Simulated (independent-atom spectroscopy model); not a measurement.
Simulated survey. Each area is atoms × Dirac-Hartree-Slater cross section × dipole angular factor (unpolarised light) × TPP-2M mean free path, with flat transmission and tabulated elemental binding energies, so there are no chemical shifts. The TPP-2M gap parameter is set to 0, which shortens the paths if the solid is an insulator. At this photon energy non-dipole terms are ignored and TPP-2M is extrapolated. Listed are full shells bound by more than 14 eV, with kinetic energy above 150 eV and area above 1 % of the strongest (a doublet is listed only if both partners pass the cuts on binding and kinetic energy, and then whole if its stronger partner passes 1 %); Auger lines and the 2s levels of N, O and F are left out, and shallow levels are bands in real solids. Conditions: photon energy 2984.3 eV, 60° between source and analyser; density 6.772 g/cm³.

Question: Every element of the compound shows at least one peak. Which elements are present, and in what ratio?

```
binding energy (eV)  relative intensity
               16.9                 9.2
               17.7                 6.6
               20.1                 2.7
               21.6                 1.5
               38.9                 2.2
               73.5                31.5
              122.9                11.3
              134.2                 7.0
              136.0                 4.9
              270.0                22.0
              280.3                11.7
              358.7                13.2
              443.9                71.3
              451.4                50.1
              532.0                38.5
              665.3               100.0
              703.2                52.1
              827.2                43.3
             1940.0                86.4
             2007.0                43.7
             2216.0                26.6
```

In this model the signal per atom, relative to the largest, is 0.578 for the peak at 665.3, 1.00 for the peak at 1940.0, 0.111 for the peak at 532.0.

Answer: SrIn₂O₄. Assignments: 16.9 In 4d5/2, 17.7 In 4d3/2, 20.1 Sr 4p3/2, 21.6 Sr 4p1/2, 38.9 Sr 4s, 73.5 In 4p, 122.9 In 4s, 134.2 Sr 3d5/2, 136.0 Sr 3d3/2, 270.0 Sr 3p3/2, 280.3 Sr 3p1/2, 358.7 Sr 3s, 443.9 In 3d5/2, 451.4 In 3d3/2, 532.0 O 1s, 665.3 In 3p3/2, 703.2 In 3p1/2, 827.2 In 3s, 1940.0 Sr 2p3/2, 2007.0 Sr 2p1/2, 2216.0 Sr 2s. Intensity over signal per atom gives In 100.0/0.578 ≈ 170, Sr 86.4/1.00 ≈ 86, O 38.5/0.111 ≈ 350, in the ratio 2 : 1 : 4.
